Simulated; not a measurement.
**CsHf₂N₃ and its competing phases**

Computed with an electronic-structure code, DFT PBE, scalar-relativistic, plane waves, PAW. Settings: cutoff 420 eV, Γ-centred meshes spaced at most about 0.3 Å⁻¹, and about 0.25 Å⁻¹ or finer for metals (2π included), Gaussian smearing. No spin polarisation.

Energies over the elements count from the elements' standard structures at the same level (N₂ as a molecule), with no fitted energy shifts.

Temperature and zero-point effects are left out. Spin–orbit coupling, which can matter for Hf, is left out.

The competitors are the elements and 5 reference phases of this chemical system (from databases or known types: Hf2N, Hf3N2, Hf3N4, Hf4N3, HfN), relaxed at the same level; some compounds that the Crystallography Open Database lists (CsN) aren't among them, so the margin is a lower bound.

The candidate was reached from: PrB2Ru3 type (P6/mmm).

Space group P6/mmm (No. 191). a = 5.870 Å, b = 5.870 Å, c = 2.971 Å, α = 90.00°, β = 90.00°, γ = 120.00°
```
atom  site  symmetry       x       y       z
  Cs    1a     6/mmm  0.0000  0.0000  0.0000
  Hf    2c      -6m2  0.3333  0.6667  0.0000
   N    3g       mmm  0.5000  0.0000  0.5000
```

Question: Where does it stand against these competitors?

Answer: Not stable. Its formation energy is -0.991 eV/atom. The lowest competing mixture at this composition is this:

```csv
phase,space group,source,share of atoms,ΔE_f (eV/atom)
Cs,-,element,0.1667,-0.0025
N₂ gas,-,element,0.0556,0.000
Hf3N4,Pnma (No. 62),Materials Project,0.7778,-1.581
```

The lowest database cell of Cs (-0.0025) lies slightly below the reference, hence the non-zero entry.

The mixture lies at -1.230 eV/atom, and the candidate lies at least 0.24 eV/atom above it. The candidate matches no cell in the subsets of the Crystallography Open Database and the Materials Project at hand. Such a cell could exist only far from equilibrium.
